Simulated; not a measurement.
An input:

Input:
```yaml
crystal:
  lattice:
    - [-2.795, 2.795, 2.795]
    - [2.795, -2.795, 2.795]
    - [2.795, 2.795, -2.795]
  atoms:
    - { symbol: Rb, position: [0.0, 0.0, 0.0] }
kpoints:
  mp_grid: { grid: [8, 8, 8] }
hamiltonian:
  xc: r2scan
  dispersion: d4
  pseudopotentials: { kind: paw }
scf:
  occupations: { method: gaussian, width: 0.1 }
relax:
  f_tol: 0.02
  max_steps: 150
  cell: {}
output: { eigenvalues: true }
```

Task: How many symmetry operations and irreducible k-points will the run report?

Result: 48 operations, 29 of 512 k-points.

Task: With a cutoff of 500 eV, how many plane waves at Γ?

Result: 2171.

It took about 13 core-seconds (a rough figure) on shared server cores.

Space group Im-3m (bcc (W type)). Symmetry was held in the r²SCAN+D4 relaxation. The pairwise dispersion correction was not fitted to metals.

Potentials: the later of the program's two PAW sets.

The program is a plane-wave DFT code.
